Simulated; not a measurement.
BaTiO3 (P4mm), relaxed and computed with several functionals (plane waves, PAW). Much of their spread follows the volume that each gives. Shape and atoms were relaxed at each volume of the P(V) series. With LDA the cell turns cubic (Pm-3m) at 0.94 of its volume and below, so its series spans two phases and its B₀ is not purely that of the tetragonal one. With PBE the cell stays tetragonal and c/a grows strongly on expansion, which softens it.

```csv
functional,V (Å³/atom),B₀ by P(V) fit (GPa)
PBE,13.36,78.6
LDA,12.26,149
HSE06,12.91,?
r²SCAN,12.98,111
```

Task: Fit a straight line to ln B₀ against ln V and predict the withheld value.

Result: Least squares on the 3 shown rows: ln B₀ = -7.12 × ln V + (22.877), with a scatter of 6 %. For HSE06 this gives 106. The run itself gave 93.2, outside the scatter: the line misses something about this case.

Unstable at this level: BaTiO3, P4mm (Ba on 1b, Ti on 1a, O on 2c, O on 1a) with LDA; BaTiO3, P4mm (Ba on 1b, Ti on 1a, O on 2c, O on 1a) with r²SCAN. All cells were relaxed under the symmetry of their starts (and spin orders); stability against distortions was not tested throughout. Rows with no word on spin ran without spin polarisation. Scalar-relativistic: spin–orbit coupling is off unless named, which matters more the heavier the elements.

Potentials: the earlier of the program's two PAW sets. The files were generated under PBE; for other functionals the program regenerates the frozen cores, and for LDA and PBEsol the local potential too.

The program is a plane-wave DFT code.
